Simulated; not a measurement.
Input file for the program:

Input:
```yaml
crystal:
  lattice:
    - [2.1913902557, 1.265199754, 4.06366]
    - [-2.1913902557, 1.265199754, 4.06366]
    - [0.0, -2.530399508, 4.06366]
  atoms:
    - { symbol: Te, position: [0.22754, 0.22754, 0.22754] }
    - { symbol: Te, position: [0.77246, 0.77246, 0.77246] }
kpoints:
  mp_grid: { grid: [7, 7, 7] }
basis: { xc_grid: 2 }
hamiltonian:
  xc: lda
  pseudopotentials: { paw: { folder: ./paw }, kind: paw }
scf:
  occupations: { method: gaussian, width: 0.05 }
relax:
  f_tol: 0.02
  max_steps: 150
  cell: {}
output: { eigenvalues: true }
```

Output (shortened):

```
Pseudopotential: Te, paw, valence charge 16
Functional definition: SPW92
Crystal: 2 atoms, lattice volume = 67.600 Å³
Basis set: ecut = 420 eV, 1321 PW (Γ), exchange–correlation on 64×64×64 points (8 copies of the dense FFT grid, shifted against one another)
Bands: 20, of which v1, the nominal top of the filled ones, is band 16 counted from 1 (15 counted from 0)
Symmetry: 12 space group operations
Space group: R-3m (ITA 166), of the structure as read, at distance tolerance 4.1e-5 Å
k-points: 44 of 343
SCF 1 converged in 6 iterations: F = -13653.841879 eV  dr2 = 6.39e-8
relax step   1: F+E_penalty+E_count = -13653.84187933 eV  Δ(F+E_penalty+E_count) = +0.000e0 eV  max|allowed force component| = 1.722e0 eV/Å  Δτ_max = 0.0000 Å  P = +0.394 GPa  Ω = 67.600 Å³  (6 SCF iters, dr2 threshold 1.00e-7 eV, accepted)
Crystal: 2 atoms, lattice volume = 66.173 Å³
Basis set: ecut = 420 eV, 1297 PW (Γ), exchange–correlation on 64×64×64 points (8 copies of the dense FFT grid, shifted against one another)
SCF 2 converged in 6 iterations: F = -13654.383774 eV  dr2 = 1.87e-8
relax step   2: F+E_penalty+E_count = -13654.38377405 eV  Δ(F+E_penalty+E_count) = -5.419e-1 eV  max|allowed force component| = 7.015e-1 eV/Å  Δτ_max = 0.1942 Å  P = -3.673 GPa  Ω = 66.173 Å³  energy of the carried Pulay correction = +4.064e-4 eV  (6 SCF …
Crystal: 2 atoms, lattice volume = 58.872 Å³
Basis set: ecut = 420 eV, 1165 PW (Γ), exchange–correlation on 64×64×64 points (8 copies of the dense FFT grid, shifted against one another)
SCF 3 converged in 7 iterations: F = -13654.337375 eV  dr2 = 2.82e-8
relax step   3: F+E_penalty+E_count = -13654.33737501 eV  Δ(F+E_penalty+E_count) = +4.640e-2 eV  max|allowed force component| = 1.498e0 eV/Å  Δτ_max = 0.1945 Å  P = +3.679 GPa  Ω = 58.872 Å³  energy of the carried Pulay correction = +2.739e-3 eV  (7 SCF …
Crystal: 2 atoms, lattice volume = 63.256 Å³
Basis set: ecut = 420 eV, 1225 PW (Γ), exchange–correlation on 64×64×64 points (8 copies of the dense FFT grid, shifted against one another)
SCF 4 converged in 8 iterations: F = -13654.495201 eV  dr2 = 3.07e-13
relax step   4: F+E_penalty+E_count = -13654.49520072 eV  Δ(F+E_penalty+E_count) = -1.114e-1 eV  max|allowed force component| = 2.368e-1 eV/Å  Δτ_max = 0.0567 Å  P = -1.960 GPa  Ω = 63.256 Å³  energy of the carried Pulay correction = +1.284e-3 eV  (8 SCF iters, accepted)
Crystal: 2 atoms, lattice volume = 61.780 Å³
Basis set: ecut = 420 eV, 1219 PW (Γ), exchange–correlation on 64×64×64 points (8 copies of the dense FFT grid, shifted against one another)
SCF 5 converged in 6 iterations: F = -13654.513732 eV  dr2 = 6.11e-9
relax step   5: F+E_penalty+E_count = -13654.51373160 eV  Δ(F+E_penalty+E_count) = -1.853e-2 eV  max|allowed force component| = 8.876e-2 eV/Å  Δτ_max = 0.0146 Å  P = -0.558 GPa  Ω = 61.780 Å³  energy of the carried Pulay correction = +1.755e-3 eV  (6 SCF …
Crystal: 2 atoms, lattice volume = 61.348 Å³
SCF 6 converged in 5 iterations: F = -13654.515810 eV  dr2 = 6.19e-9
relax step   6: F+E_penalty+E_count = -13654.51581012 eV  Δ(F+E_penalty+E_count) = -2.079e-3 eV  max|allowed force component| = 8.455e-3 eV/Å  Δτ_max = 0.0092 Å  P = -0.167 GPa  Ω = 61.348 Å³  energy of the carried Pulay correction = +1.896e-3 eV  (5 SCF …
Crystal: 2 atoms, lattice volume = 61.145 Å³
SCF 7 converged in 3 iterations: F = -13654.516160 eV  dr2 = 5.03e-8
relax step   7: F+E_penalty+E_count = -13654.51616023 eV  Δ(F+E_penalty+E_count) = -3.501e-4 eV  max|allowed force component| = 5.085e-4 eV/Å  Δτ_max = 0.0007 Å  P =  0.000 GPa  Ω = 61.145 Å³  energy of the carried Pulay correction = +1.963e-3 eV  (3 SCF …
Crystal: 2 atoms, lattice volume = 61.145 Å³
SCF 8 converged in 6 iterations: F = -13654.514634 eV  dr2 = 4.61e-13
relax step   8: F+E_penalty+E_count = -13654.51463374 eV  Δ(F+E_penalty+E_count) = +1.526e-3 eV  max|allowed force component| = 4.690e-4 eV/Å  Δτ_max = 0.0000 Å  P = -0.017 GPa  Ω = 61.145 Å³  stress off target by 5.20e-2 GPa  SCF on the basis re-selected at …
Crystal: 2 atoms, lattice volume = 61.132 Å³
SCF 9 converged in 3 iterations: F = -13654.514647 eV  dr2 = 7.72e-10
relax step   9: F+E_penalty+E_count = -13654.51464744 eV  Δ(F+E_penalty+E_count) = -1.370e-5 eV  max|allowed force component| = 1.865e-5 eV/Å  Δτ_max = 0.0000 Å  P = +0.001 GPa  Ω = 61.132 Å³  energy of the carried Pulay correction = +3.562e-6 eV  (3 SCF …
Crystal: 2 atoms, lattice volume = 61.132 Å³
SCF 10 converged in 4 iterations: F = -13654.514637 eV  dr2 = 4.25e-12
relax step  10: F+E_penalty+E_count = -13654.51463712 eV  Δ(F+E_penalty+E_count) = +1.032e-5 eV  max|allowed force component| = 1.492e-5 eV/Å  Δτ_max = 0.0000 Å  P = +0.001 GPa  Ω = 61.132 Å³  stress off target by 2.65e-3 GPa  SCF on the basis re-selected at …
SCF converged after 4 iterations
Stability not checked: this state was not tested for a lower state beside it, because too few of the mixer's solves of this state at the end of the SCF gave a …
Free energy (F): -13654.514637 eV
Harris-Foulkes:  -13654.514637 eV  (|F-HF|=0.00e0)
Internal energy: -13654.513151 eV  (E = F + TS)
E sigma→0 (E₀):  -13654.513894 eV
Entropy (-TS):   -0.001486 eV (-0.743 meV/atom)
Fermi energy:    10.171385 eV
--- Per-component energies (eV) ---
  E_band       = -493.166463
  E_kinetic    = 346.976179
  E_local      = -3051.502895  (includes V_loc(G=0)·N_el)
  E_nonlocal   = 139.991028
  E_hartree    = 1533.028912
  E_xc         = -245.570662
  E_vxc        = -206.935668  (∫ρ·V_xc dr)
  E_paw        = -9032.370226  (= ΣΔE_a)
  E_vpaw       = -787.753219  (= ΣTr[D̂ρ^β])
  E_aug_tail   = 0.000150  (compensation charges beyond the density's cutoff)
  E_ewald      = -3346.422922
  E_core_change = 1.357284  (= ΣΔE_core)
  E_smearing   = -0.001486  (= −TS)
  E_closure    = 0.000000  (closes the sum)
  Σ components = -13654.514637   (vs F -13654.514637, Δ=0.00e0)
--- Forces (eV/Å), atoms counted from 1 ---
  atom   1  Te     0.00000000     0.00000000    -0.00001492
  atom   2  Te     0.00000000     0.00000000     0.00001492
  max |Σ_I F_I| component: 0.0 eV/Å
--- Stress (GPa, compression-positive) ---
        0.002653       0.000000       0.000000
        0.000000       0.002653       0.000000
        0.000000       0.000000      -0.001545
  P = ⅓ Tr σ = 0.0013 GPa (0.013 kbar)
--- Band table (eV; the first three rows and the last of 44) ---
  k-point 0: bands = ["-27.2343", "-27.2343", "-27.2062", "-27.1893", "-27.1893", "-27.1650", "-27.1494", "-27.1494", "-27.1157", "-27.1157", "-4.0340", "1.8802", "6.4947", "7.2160", "7.2160", "11.2986", "11.2986", "11.6150", "13.9768", "14.7592"]
  k-point 1: bands = ["-27.2287", "-27.2286", "-27.2040", "-27.1874", "-27.1873", "-27.1669", "-27.1512", "-27.1510", "-27.1216", "-27.1215", "-3.8340", "1.3908", "6.6291", "7.2533", "7.3180", "10.6222", "10.6558", "10.9098", "14.4329", "14.5123"]
  k-point 2: bands = ["-27.2128", "-27.2127", "-27.1980", "-27.1824", "-27.1820", "-27.1722", "-27.1562", "-27.1557", "-27.1377", "-27.1373", "-3.2447", "0.2416", "6.9327", "7.4188", "7.6101", "9.3696", "9.5120", "9.7463", "14.9090", "15.7276"]
  k-point 43: bands = ["-27.1967", "-27.1906", "-27.1873", "-27.1853", "-27.1701", "-27.1698", "-27.1690", "-27.1676", "-27.1573", "-27.1530", "-1.9574", "-1.6215", "6.0846", "7.3537", "7.5072", "9.4181", "9.8356", "11.2136", "16.1678", "16.4401"]
--- Relaxed structure (8 steps of the walk, 7 accepted, 2 SCFs on fresh bases) ---
  F+E_penalty+E_count = -13654.51463712 eV   max|allowed force component| = 1.492e-5 eV/Å   (the final SCF, on the basis selected at the relaxed cell)
  cell:  # Å, volume = 61.1324 Å³
    - [2.1597344945361314, 1.2469232917985558, 3.78338406261556]
    - [-2.1597344945361314, 1.2469232917985558, 3.78338406261556]
    - [-2.5089382385150522e-17, -2.4938465835971115, 3.78338406261556]
  atoms:
    - { symbol: Te, position: [0.2500001104244685, 0.2500001104244685, 0.2500001104244685] }
    - { symbol: Te, position: [0.7499998895755314, 0.7499998895755314, 0.7499998895755314] }
```

Cost: about 50 core-seconds (a rough figure) on shared cores.

Space group R-3m. The start of the workflow was typed in or built on a structure type; neither database checked (COD, Materials Project) lists it. It is not the phase usual at ambient conditions (space group No. 152). The LDA relaxation raised the symmetry of its start: the atoms moved to 0.25 and 0.75 along the threefold axis, evenly spaced, so the relaxed crystal is still R-3m but has a primitive cell of one atom, half the cell printed. Its stability against distortions is not shown here. Scalar-relativistic: spin–orbit coupling is off unless named, which matters more the heavier the elements.

Potentials: the earlier of the program's two PAW sets. The files were generated under PBE; for other functionals the program regenerates the frozen cores, and for LDA and PBEsol the local potential too.

The program is a plane-wave DFT code.
